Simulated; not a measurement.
# Energy ranking of ZrRuN₂ structures

Theory: DFT PBE, scalar-relativistic, plane waves, PAW. All cells share a 420 eV cutoff and Γ-centred k meshes spaced at most about 0.3 Å⁻¹ (about 0.25 or finer for metals, 2π included). Cells run with spin keep no moment; the others have no spin polarisation.

Formation energies are uncorrected and refer to the elements' standard structures at the same level (N₂ as a molecule).

Temperature and zero-point effects are left out. The comparison covers the computed candidates alone.

Invented guesses were relaxed alike, and ends that match in structure were merged. ΔE counts from the first row. Coordination counts N atoms around Ru and Zr (those within 1.25 times the shortest such distance or 1.15 times the sum of covalent radii). The ends were matched against large subsets of the Crystallography Open Database and the Materials Project, so a missing match doesn't prove that a structure is unreported.

```csv
#,reached from,type and space group,atoms,Å³/atom,coordination,ΔE (meV/atom),gap on mesh (eV),in databases
1,CaCuO2 type (P4/mmm),P4/mmm (No. 123),4,11.2,"Zr 8, Ru 4",0,0.00,no match
2,CuNiSb2 type (P-3m1),P-3m1 (No. 164),4,11.2,"Zr 6, Ru 6",196,0.00,no match
3,random cell,P4/mmm (No. 123),4,10.5,"Zr 8, Ru 8",844,0.00,no match
```

The lowest: Space group P4/mmm (No. 123), tetragonal, a = 3.916 Å, c = 2.925 Å. Zr is surrounded by 8 N at 2.44 Å, 2 Zr at 2.93 Å and 8 Ru at 3.13 Å; Ru has 4 N at 1.96 Å, 2 Ru at 2.93 Å and 8 Zr at 3.13 Å; N is surrounded by 2 Ru at 1.96 Å and 4 Zr at 2.44 Å. Its energy over the elements is −0.53 eV/atom. A negative formation energy is needed for stability but isn't enough: competing phases decide. An observed structure of this formula, if there is one, may be missing.

```
Zr Ru N
1.0
     3.91568    0.00000    0.00000
     0.00000    3.91568    0.00000
     0.00000    0.00000    2.92542
Zr Ru N
1 1 2
Cartesian
  1.9578 1.9578 1.4627
  0.0000 0.0000 0.0000
  1.9578 0.0000 0.0000
  0.0000 1.9578 0.0000
```

The second: Space group P-3m1 (No. 164), trigonal, a = 3.057 Å, c = 5.515 Å. Zr is surrounded by 6 N at 2.29 Å, 2 Ru at 2.76 Å and 6 Zr at 3.06 Å; around Ru lie 6 N at 2.19 Å and 2 Zr at 2.76 Å; around N lie 3 Ru at 2.19 Å and 3 Zr at 2.29 Å. Counting N atoms around Ru and Zr, the first has Zr 8, Ru 4 and the second has Zr 6, Ru 6. Shaken at random and relaxed again, row 1 came back. Cells without such a test can be saddle points.

```
Zr Ru N
1.0
     3.05657    0.00000    0.00000
    -1.52828    2.64707    0.00000
     0.00000    0.00000    5.51510
Zr Ru N
1 1 2
Direct
  0.00000 0.00000 0.50000
  0.00000 0.00000 0.00000
  0.33333 0.66667 0.23427
  0.66667 0.33333 0.76573
```

Some candidate types were left out of the draw beforehand, so a known form may be missing.
